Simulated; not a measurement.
## Si, first-principles data

Si:
```
Si
1.0
    1.91191    -5.34801     0.00000
    1.91191     5.34801     0.00000
    0.00000     0.00000    12.65181
Si
12
Cartesian
  1.91191  -2.74914   5.63134
  1.91191   2.74914   7.02047
  1.91191   2.74914  11.95725
  1.91191  -2.74914   0.69457
  1.91191   0.76234   8.31480
  1.91191  -0.76234   4.33701
  1.91191  -0.76234   1.98889
  1.91191   0.76234  10.66292
  1.91191  -5.03979   5.17919
  1.91191   5.03979   7.47262
  1.91191   5.03979  11.50510
  1.91191  -5.03979   1.14671
```

Space group Cmcm (No. 63); conventional cell a = 3.8238 Å, b = 10.6960 Å, c = 12.6518 Å, α = β = γ = 90.00°.

Method: the unnamed program at the PBEsol level (PAW). Structure relaxed to zero pressure with the same functional. Other levels are named where they apply.

Cell and energy:

- Volume per atom: 21.56 Å³
- Density: 2.16 g/cm³

Electronic structure:

Band gap: 0.39 eV (indirect)
Valence-band maximum: at Y (k = 0.500, 0.500, 0.000 in fractions of the reciprocal vectors)
Conduction-band minimum: on the Γ–Y line, 76 % of the way from Γ (k = 0.380, -0.380, 0.000 in fractions of the reciprocal vectors) (2 equivalent valleys)
Smallest direct gap on the standard path: 0.48 eV
Electron effective mass: 0.13, 0.32, 2.4 mₑ (principal values)
Hole effective mass: 0.14, 0.42, 2.0 mₑ (principal values)
HSE06 gap on the PBEsol cell: 1.03 eV

Mechanics:

- Bulk modulus (Birch–Murnaghan fit) = 80.5 GPa
- Pressure derivative B′ = 4.2
- Elastic constants (relaxed ions, GPa) = C11 = 158, C22 = 196, C33 = 140, C12 = 39.7, C13 = 38.9, C23 = 45.2, C44 = 33.6, C55 = 36.8, C66 = 47.0
- Mechanical stability = stable (all eigenvalues of C positive)
- Hill bulk and shear moduli = 81.7 and 46.5 GPa
- Young's modulus = 117 GPa
- Poisson's ratio = 0.26
- Debye temperature from the elastic constants = 551 K

Dielectric response:

* **Electronic dielectric constant ε∞ (DFPT)**: 13.0 (xx), 14.9 (yy), 11.4 (zz)

The first step of the workflow began from a Materials Project structure, measured or hypothetical; the Crystallography Open Database copy checked does not list it. It is not the phase usual at ambient conditions (space group No. 227). Symmetry was held in the PBEsol relaxation; its stability against distortions is not shown here.

Potentials: the earlier of the program's two PAW sets. The files were generated under PBE; for other functionals the program regenerates the frozen cores, and for LDA and PBEsol the local potential too.
